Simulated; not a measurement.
# How much do the gradients of BaB₁₂H₁₂ depend on the method?

Cell: a Materials Project structure (computed, not necessarily an observed phase), atoms as given.

```xyz
50
Lattice="7.3054 0.0000 0.0000 -3.6527 6.3266 0.0000 0.0000 0.0000 11.8102" Properties=species:S:1:pos:R:3 pbc="T T T"
Ba    3.6527    2.1089    3.1077
Ba    0.0000    4.2178    9.0128
B     5.2724    2.4429    7.2154
B     3.1321    0.5391    7.2154
B     2.5535    3.3446    7.2154
B     1.6198    3.8837    1.3102
B    -0.5206    5.7875    1.3102
B    -1.0992    2.9820    1.3102
B     2.6465    1.8996    6.1979
B     3.9745    3.0849    6.1979
B     4.3370    1.3422    6.1979
B    -1.0062    4.4270    0.2927
B     0.3219    3.2418    0.2927
B     0.6843    4.9845    0.2927
B     4.6577    2.3090    8.8765
B     3.3235    1.1384    8.8765
B     2.9768    2.8792    8.8765
B     1.0050    4.0176    2.9713
B    -0.3292    5.1882    2.9713
B    -0.6759    3.4475    2.9713
B     2.0234    1.7756    7.8587
B     4.1787    3.6865    7.8587
B     4.7560    0.8645    7.8587
B    -1.6293    4.5510    1.9536
B     0.5260    2.6401    1.9536
B     1.1033    5.4621    1.9536
H    -0.8880    2.6683    6.9444
H    -0.8978    5.7615    6.9444
H     1.7858    4.2234    6.9444
H     2.7647    3.6583    1.0393
H     2.7549    0.5651    1.0393
H     5.4385    2.1032    1.0393
H     1.9136    1.7446    5.2600
H     4.2067    3.7971    5.2600
H     4.8377    0.7849    5.2600
H    -1.7391    4.5821   11.1651
H     0.5541    2.5295   11.1651
H     1.1850    5.5417   11.1651
H     5.3570    2.4297    9.8432
H     3.0783    0.4725    9.8432
H     2.5227    3.4245    9.8432
H     1.7043    3.8969    3.9381
H    -0.5743    5.8542    3.9381
H    -1.1300    2.9022    3.9381
H     0.8755    1.5302    8.0948
H    -2.7653    4.8033    8.0948
H     1.8897    6.3198    8.0948
H     4.5282    4.7964    2.1897
H     0.8874    1.5233    2.1897
H     5.5424    0.0069    2.1897
```

Sites (sets of like atoms) are named by element and the number of their first atom in this list.

First run. All values are calculated (DFT, PBE, plane waves and PAW, scalar-relativistic, 420 eV cutoff, Γ-centred 5×5×3 k-points, Fermi–Dirac smearing 0.05 eV), not measured.

```csv
site,atom,V_zz (10²¹ V/m²),η
Ba,1,-2.11,0.00
B3,3,-0.71,0.11
B9,9,-0.72,0.07
B15,15,-0.73,0.14
B21,21,-0.86,0.13
H27,27,1.97,0.08
H33,33,1.95,0.07
H45,45,1.96,0.05
```

Second run. The same atoms and settings, except that the functional is r2SCAN and the cutoff is 500 eV.

(1) What does the second run give?

## Answers

(1) 

```json
{"site": "Ba", "atom": "1", "V_zz": "-2.26", "η": "0.00", "change of V_zz": "-0.15"}
{"site": "B3", "atom": "3", "V_zz": "-0.70", "η": "0.12", "change of V_zz": "+0.01"}
{"site": "B9", "atom": "9", "V_zz": "-0.71", "η": "0.07", "change of V_zz": "+0.01"}
{"site": "B15", "atom": "15", "V_zz": "-0.71", "η": "0.14", "change of V_zz": "+0.02"}
{"site": "B21", "atom": "21", "V_zz": "-0.84", "η": "0.13", "change of V_zz": "+0.02"}
{"site": "H27", "atom": "27", "V_zz": "1.96", "η": "0.08", "change of V_zz": "-0.01"}
{"site": "H33", "atom": "33", "V_zz": "1.94", "η": "0.07", "change of V_zz": "-0.01"}
{"site": "H45", "atom": "45", "V_zz": "1.95", "η": "0.05", "change of V_zz": "-0.01"}
```

The largest change of V_zz is on Ba, from -2.11 to -2.26. In per cent, |V_zz| changes by +7 on Ba, -2 to -1 on B, -1 on H (all sites that start above 0.5).

Without spin–orbit coupling (the program notes it for Ba) the gradients can shift by some per cent, and by up to a factor of two, as the program warns.

Of two timed runs behind this (inputs of 50 atoms), the shorter needed 2.2 min of wall time and the longer 3.8 min, on one thread of Arm Neoverse V2. Launch command: `dft run input.yaml --threads 1 --pin off --max-ram 2560MiB --backend cpu --events-out ev --progress --plain --runs-dir out`. The hosts were shared, and the program was a development build.
